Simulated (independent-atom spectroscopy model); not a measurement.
## Cr₂CuO₄: calculated X-ray and electron spectroscopy data

Density 5.439 g/cm³ (from a cell in the Crystallography Open Database); formula mass 232 g/mol; mass fractions Cr 44.9 %, Cu 27.4 %, O 27.6 %.

**X-ray fluorescence.** Simulated primary fluorescence of a thick homogeneous sample (Sherman equation, xraylib cascade cross sections); no secondary enhancement or detector response. Only a fixed set of main lines is modelled (Kα, Kβ; from Sc Lℓ, Lη, Lα, Lβ1-4,6,15, Lγ1-3; from Gd Mα and Mβ, which are rough), and Siegbahn partners within 80 eV are merged at their weighted mean. Lines under 1 keV or 0.3 % are left out.

Conditions: 22.163 keV photons, incidence 90°, take-off 30° from the surface.

```csv
energy (keV),assignment,relative intensity,depth (μm)
5.412,"Cr Kα1,2",86.2,9.3
5.947,"Cr Kβ1,3",14.1,12
8.041,"Cu Kα1,2",100.0,6.8
8.905,"Cu Kβ1,3",17.6,8.9
```

The depth is the 1/e sampling depth of each line in this geometry.

**Electron mean free paths.** Calculated: TPP-2M for λ, Dirac partial waves of free atoms for elastic scattering, and the effective attenuation length L = λ(1 − 0.738 ω), ω being the single-scattering albedo. The TPP-2M gap parameter is set to 0, which shortens the paths if the solid is an insulator. Both formulas are extrapolated above 2 keV.

TPP-2M valence count per formula unit: 47; free-electron plasmon energy 30.3 eV.

```csv
energy (eV),inelastic λ (nm),elastic (nm),transport (nm),albedo,attenuation length (nm)
200,0.681,0.410,0.922,0.425,0.467
487,1.16,0.665,2.45,0.322,0.885
700,1.50,0.822,3.90,0.278,1.19
1000,1.95,1.02,6.35,0.235,1.61
1200,2.24,1.15,8.26,0.213,1.89
2000,3.34,1.60,17.5,0.160,2.94
3550,5.31,2.39,42.5,0.111,4.87
5000,7.04,3.06,73.2,0.088,6.58
```

**X-ray optical constants.** Computed refractive index n = 1 − δ + iβ (Henke tables, independent atoms, no near-edge structure). The attenuation length counts photoabsorption alone, and no critical angle is given where β exceeds 0.3 δ.

| hν (eV) | δ | β | attenuation length (μm) | critical angle (°) |
| --- | --- | --- | --- | --- |
| 91.84 | 5.940e-02 | 3.786e-02 | 0.0284 | – |
| 203 | 1.590e-02 | 5.803e-03 | 0.0838 | – |
| 296 | 7.773e-03 | 2.056e-03 | 0.162 | 7.14 |
| 392.4 | 4.330e-03 | 8.813e-04 | 0.285 | 5.33 |
| 676.8 | 1.630e-03 | 8.944e-04 | 0.163 | – |
| 1300 | 6.135e-04 | 1.699e-04 | 0.447 | 2.01 |
| 5414.7 | 3.475e-05 | 8.808e-07 | 20.7 | 0.478 |
| 6403.8 | 2.483e-05 | 1.922e-06 | 8.02 | 0.404 |
| 9251.7 | 1.215e-05 | 8.704e-07 | 12.3 | 0.282 |
| 12398.4 | 6.964e-06 | 2.970e-07 | 26.8 | 0.214 |
| 18500 | 3.134e-06 | 6.519e-08 | 81.8 | 0.143 |

The total electron density is 1.54 per Å³.

**Photoelectron survey.** Peak areas are calculated for a homogeneous solid (computed cross sections, dipole angular factors, TPP-2M paths, tabulated binding energies of the elements, no chemical shifts). The TPP-2M gap parameter is set to 0, which shortens the paths if the solid is an insulator. At this photon energy non-dipole terms are ignored and TPP-2M is extrapolated. Listed are full shells bound by more than 14 eV, with kinetic energy above 150 eV and area above 1 % of the strongest (a doublet is listed only if both partners pass the cuts on binding and kinetic energy, and then whole if its stronger partner passes 1 %); Auger lines and the 2s levels of N, O and F are left out, and shallow levels are bands in real solids.

Conditions: photon energy 5414.7 eV, 90° between source and analyser.

Peaks as binding energy (eV) (assignment, relative intensity): 42.2 (Cr 3p, 9.0), 74.1 (Cr 3s, 15.3), 75.1 (Cu 3p3/2, 8.2), 77.3 (Cu 3p1/2, 4.4), 122.5 (Cu 3s, 14.0), 532.0 (O 1s, 54.4), 574.1 (Cr 2p3/2, 45.9), 583.8 (Cr 2p1/2, 24.3), 696.0 (Cr 2s, 100.0), 932.7 (Cu 2p3/2, 59.0), 952.3 (Cu 2p1/2, 31.5), 1096.7 (Cu 2s, 81.3).
